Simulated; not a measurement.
V$_{2}$CdO$_{6}$:
```xyz
9
Lattice="5.0383 1.7860 0.0000 -5.0383 1.7860 0.0000 -1.4257 0.0000 6.9605" Properties=species:S:1:pos:R:3 pbc="T T T"
V     -2.8547     1.7860     1.2308
V      1.4289     1.7860     5.7297
Cd    -0.7129     0.0000     3.4803
O     -4.4112     1.7860     1.7151
O      2.9855     1.7860     5.2454
O     -3.8845     1.7860     6.2329
O      2.4588     1.7860     0.7276
O     -1.8561     1.7860     2.5879
O      0.4304     1.7860     4.3726
```

Cartesian axes are those of the cell as given.

### Question
Give the high-frequency dielectric tensor and the Born effective charge tensors of the independent atoms from DFPT, PBEsol in a plane-wave PAW code.

### Answer

ε∞:
```
4.20  0.00  0.13
0.00  5.18  0.00
0.13  0.00  4.55
```
Z* of atom 1 (V), rows: field, columns: displacement, in e:
```
 3.45   0.00   0.64
 0.00   6.02   0.00
-0.06   0.00   3.89
```
Z* of atom 3 (Cd), rows: field, columns: displacement, in e:
```
 3.20   0.00  -0.57
 0.00   2.48   0.00
 0.45   0.00   2.99
```
Z* of atom 4 (O), rows: field, columns: displacement, in e:
```
-2.76   0.00   0.95
 0.00  -0.79   0.00
 0.96   0.00  -0.99
```
Z* of atom 6 (O), rows: field, columns: displacement, in e:
```
-0.39   0.00   0.13
 0.00  -4.94   0.00
 0.44   0.00  -2.03
```
Z* of atom 8 (O), rows: field, columns: displacement, in e:
```
-1.91   0.00  -1.43
 0.00  -1.54   0.00
-1.57   0.00  -2.36
```

Static charges for comparison (Bader): V1 +2.19, Cd3 +1.38, O4 -0.85, O6 -1.08, O8 -0.95 e. Born charges measure polarisation by displacement and can exceed these by far.

Space group C2/m. The first step of the workflow began from a Materials Project structure, measured or hypothetical; the Crystallography Open Database files this formula in space group No. 12, but the cells were not matched. Whether it is the stable phase at ambient conditions was not checked. Symmetry was held in the PBEsol relaxation; its stability against distortions is not shown here. The run is not spin-polarised. No Hubbard U is applied. Spin–orbit coupling is left out wherever it is not named.

Potentials: the later of the program's two PAW sets.
